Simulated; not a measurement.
**AuCu3-type ThTl3**

Level of theory: DFT, PBEsol, scalar-relativistic, no spin polarisation; plane waves to 420 eV with PAW datasets, Γ-centred 8×8×8 mesh, 0.05 eV Gaussian smearing. The datasets are the program's generated set soft_2.

```yaml
crystal:
  lattice:
    - [4.74591, 0.00000, 0.00000]
    - [0.00000, 4.74591, 0.00000]
    - [0.00000, 0.00000, 4.74591]
  atoms:
    - { symbol: Th, position: [0.00000, 0.00000, 0.00000] }
    - { symbol: Tl, position: [0.00000, 0.50000, 0.50000] }
    - { symbol: Tl, position: [0.50000, 0.50000, 0.00000] }
    - { symbol: Tl, position: [0.50000, 0.00000, 0.50000] }
```

The start was a prototype's sites filled with these elements; the Crystallography Open Database holds the compound in this structure.

The cell is relaxed to zero pressure at this level.

The cell has space group Pm-3m (read at 0.01 Å). In it the stress is 0.00, 0.00, 0.00, 0.00, 0.00, 0.00 GPa and the largest force component 0.000 eV/Å. Each change below starts from this cell, without further relaxation. Stress is in GPa, positive in compression, in the order xx, yy, zz, yz, xz, xy; energies are counted from the cell above and are free energies with the smearing's entropy, which match forces and stress in a metal.

Q: What happens when atom 2 (Tl) is moved by 0.12 Å along y?

A: The energy changes by 30.6 meV per cell, and the force on it along the shift is -0.511 eV/Å (−F/u = 4.26 eV/Å²). Stress: 0.07, 0.15, 0.25, 0.00, 0.00, 0.00.
```
atom  Fx (eV/Å)      Fy     Fz
 Th1      0.000   0.379  0.000
 Tl2      0.000  -0.511  0.000
 Tl3      0.000  -0.049  0.000
 Tl4      0.000   0.181  0.000
```
In a harmonic crystal the energy would rise by −½F·u = ½ × 4.26 × 0.12² eV = 30.7 meV, which matches.

Q: What stress follows from an engineering strain of 1 % in yz, atoms carried along?

A: -0.01, 0.01, 0.01, -0.30, 0.00, 0.00 GPa; the energy changes by 1.0 meV per cell.
The change of the stress over the strain gives a clamped-atom stiffness of about 30 GPa for this component.

Spin–orbit coupling, which matters for such heavy elements, is left out.

Cost: 3 timed runs behind this (PBEsol single point; inputs of 4 atoms) took 4.5 to 8.5 s of wall time each, on 4 threads (processor not recorded). Launch command: `dft run input.yaml --threads 4 --pin off --max-ram 4096MiB --backend cpu --events-out ev --progress --plain --runs-dir out`. The program was a development build.
